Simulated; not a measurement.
Given:

LiF:
```
CELL_PARAMETERS angstrom
      0.00000     1.95376     1.95376
      1.95376     0.00000     1.95376
      1.95376     1.95376     0.00000
ATOMIC_POSITIONS crystal
  Li 0.00000 0.00000 0.00000
  F  0.50000 0.50000 0.50000
```

This is the LDA-relaxed structure.

Q: All from plane-wave PAW LDA, unless another level is named. Give the Born charges (a third of the trace).

A: Li +1.04, F -1.04 e.

Q: Predict the static dielectric constant ε0 (ions relaxed, cell fixed).

A: 8.23.

Space group Fm-3m (rock salt). The cell was relaxed with LDA under the symmetry of its start; phonons on a q-mesh show no instability.

Potentials: the earlier of the program's two PAW sets. The files were generated under PBE; for other functionals the program regenerates the frozen cores, and for LDA and PBEsol the local potential too.
